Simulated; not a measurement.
How far is this Mg3CdSe4 from the hull?

Level of theory: DFT PBE, scalar-relativistic, plane waves, PAW. All cells share a 420 eV cutoff and Γ-centred k meshes spaced at most about 0.3 Å⁻¹ (2π included). No spin polarisation.

Energies over the elements count from the elements' standard structures at the same level, with no fitted energy shifts.

All energies are static (0 K, no zero-point motion). The reference form of Se is held partly by dispersion forces, which this level lacks.

The competitors are the elements and 15 reference phases of this chemical system (from databases or known types, among them CdSe, CdSe2, Mg15Cd, Mg2Cd, Mg3Cd, Mg5Cd, Mg5Se, Mg7Cd), relaxed at the same level; other known phases may be missing.

The candidate was reached from: Mg and Cd ordered on rock salt sites.

```
Mg Cd Se
1.0
     3.94046    0.00000    0.00000
     0.00000    3.94046    0.00000
     0.00000    0.00000   11.16933
Mg Cd Se
3 1 4
Direct
  0.50000 0.50000 0.25336
  0.00000 0.00000 0.50000
  0.50000 0.50000 0.74664
  0.00000 0.00000 0.00000
  0.00000 0.00000 0.25567
  0.50000 0.50000 0.50000
  0.00000 0.00000 0.74433
  0.50000 0.50000 0.00000
```

The lowest competing mixture at this composition:

```csv
phase,space group,source,share of atoms,ΔE_f (eV/atom)
CdSe,F-43m (No. 216),Materials Project,0.2500,-0.633
MgSe,P6_3mc (No. 186),Materials Project,0.7500,-1.261
```

Question: What are the hull's energy here, the candidate's formation energy and its margin?

Answer: The hull lies at -1.104 eV/atom, the weighted sum of the last column. The candidate has -1.040 eV/atom, which is 64 meV/atom above it. The candidate matches no cell in the subsets of the Crystallography Open Database and the Materials Project at hand. It is metastable at best. Whether it is a true minimum wasn't tested by phonons.
